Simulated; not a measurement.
FeBiO$_{3}$ in space group R3c (No. 161; Fe on 6a, Bi on 6a, O on 18b), r²SCAN (plane waves, PAW). The conduction-band minimum lies at T, with 1 equivalent valley. Second derivatives d²E/dk² of the lowest band at one valley (eV·Å²), along Cartesian directions:

```tsv
direction	d²E/dk²
[100]	2.009
[010]	2.009
[001]	2.182
[110]	2.009
[101]	2.097
[011]	2.096
```

### Question
Find the principal effective masses, the density-of-states mass and the conductivity mass.

### Answer
Off-diagonal terms follow from H_xy = H[110] − (H_xx + H_yy)/2, and m*/mₑ = 7.620 eV·Å² over each eigenvalue: 3.5, 3.8, 3.8. One valley's DOS mass (m₁m₂m₃)^(1/3) = 3.7, conductivity mass 3/(Σ 1/mᵢ) = 3.7 mₑ.

### Question
What effective density of states Nc follows at 300 K for parabolic valleys?

### Answer
Nc = 2.509e19 × 1 × (3.7)^(3/2) ≈ 1.8e20 cm⁻³.

Symmetry was held in the r²SCAN relaxation, as lowered by the spin order. Magnetic state: antiferromagnetic, chosen from 4 collinear starts compared on coarse meshes (ties went to the first, and starts can fall back to one state), not a proven ground state. Textbook magnetic order: antiferromagnetic. Other orbital occupations within this spin state were not tried. No Hubbard U is applied. Point labels and valley counts follow the cell and symmetry of the run, lower than the named group. Scalar-relativistic: spin–orbit coupling is off unless named, which matters more the heavier the elements.

Potentials: the earlier of the program's two PAW sets.

Edges and masses are those of Kohn–Sham bands, whose gap is no quasiparticle gap.
